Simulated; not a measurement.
## NaCl and its competing phases

Method: DFT PBE, scalar-relativistic, plane waves, PAW. Settings: cutoff 420 eV, Γ-centred meshes spaced at most about 0.3 Å⁻¹ (2π included), Gaussian smearing. No spin polarisation.

The zero of energy is the elements' standard structures at the same level (Cl₂ as a molecule); no fitted shifts are applied.

Temperature and zero-point effects are left out.

The competitors are the elements and 2 reference phases of this chemical system (from databases or known types: Na2Cl, NaCl), relaxed at the same level; other known phases may be missing.

The candidate was reached from: 6-connected net, two elements alternating.

```yaml
crystal:
  lattice:
    - [-1.85187, 1.85187, 6.82071]
    - [1.85187, -1.85187, 6.82071]
    - [1.85187, 1.85187, -6.82071]
  atoms:
    - { symbol: Na, position: [0.04337, 0.04337, 0.00000] }
    - { symbol: Na, position: [0.79337, 0.29337, 0.50000] }
    - { symbol: Cl, position: [0.20663, 0.70663, 0.50000] }
    - { symbol: Cl, position: [0.45663, 0.45663, 0.00000] }
```

Problem. Is it stable, and against what?

Solution. Not the lowest form: another structure of the same formula lies lower. Its formation energy is -1.766 eV/atom. The lowest competing phase at this composition is this:

| phase | space group | source | share of atoms | ΔE_f (eV/atom) |
| --- | --- | --- | --- | --- |
| NaCl | Fm-3m (No. 225) | COD | 1.0000 | -1.848 |

The candidate lies 82 meV/atom above this phase (81 meV/atom from unrounded values). The candidate matches no cell in the subsets of the Crystallography Open Database and the Materials Project at hand. It is metastable at best. Checks: no imaginary mode at Γ (other wave vectors untested).
